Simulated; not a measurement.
Crystals of one structure type (rock salt) and one family of elements, relaxed and computed with an electronic-structure code at the LDA level (PAW).

```json
[
 {"crystal": "LaBi", "K_Hill (GPa)": "56.4", "G_Hill (GPa)": "?"},
 {"crystal": "LaSb", "K_Hill (GPa)": "60.7", "G_Hill (GPa)": "32.3"},
 {"crystal": "ScBi", "K_Hill (GPa)": "69.7", "G_Hill (GPa)": "35.4"},
 {"crystal": "YSb", "K_Hill (GPa)": "69.8", "G_Hill (GPa)": "39.7"},
 {"crystal": "LuSb", "K_Hill (GPa)": "72.9", "G_Hill (GPa)": "43.6"},
 {"crystal": "LaAs", "K_Hill (GPa)": "75.2", "G_Hill (GPa)": "43.4"},
 {"crystal": "YAs", "K_Hill (GPa)": "88.0", "G_Hill (GPa)": "57.2"}
]
```

Fit a straight line to ln G against ln K and predict the withheld value.

Least squares on the 6 shown rows: ln G = 1.59 × ln K + (-3.087), with a scatter of 5 %. For LaBi this gives 27.8. The run itself gave 29.7, above the line by somewhat more than the scatter; LaBi lies just outside the range of K that was fitted.

Standing as an ambient phase not checked: LaBi, rock salt; LaSb, rock salt; ScBi, rock salt; YSb, rock salt; LuSb, rock salt; LaAs, rock salt; YAs, rock salt. All cells were relaxed under the symmetry of their starts (and spin orders); stability against distortions was not tested throughout. Rows with no word on spin ran without spin polarisation. Spin–orbit coupling is left out wherever it is not named.

Potentials: the later of the program's two PAW sets.
